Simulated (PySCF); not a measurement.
## H2AlI (SMILES [AlH2][I]): values from several kinds of calculation

```
quantity                         value                     level  conditions
--------------------------  ----------  ------------------------  ----------
dipole moment                   1.35 D      HF/def2-TZVPD, PySCF         [1]
dipole moment                   1.28 D  M06-2X/def2-TZVPD, PySCF         [1]
highest occupied level       -10.15 eV      HF/def2-TZVPD, PySCF         [1]
highest occupied level        -8.77 eV  M06-2X/def2-TZVPD, PySCF         [1]
mean static polarisability  61.6 bohr³      HF/def2-TZVPD, PySCF         [1]
mean static polarisability  64.4 bohr³  M06-2X/def2-TZVPD, PySCF         [1]
orbital gap                   10.81 eV      HF/def2-TZVPD, PySCF         [1]
orbital gap                    7.43 eV  M06-2X/def2-TZVPD, PySCF         [1]
```

[1] gas phase, geometry PBE-D3(BJ)/def2-TZVP.

Levels differ between rows, so values are not all on one footing.
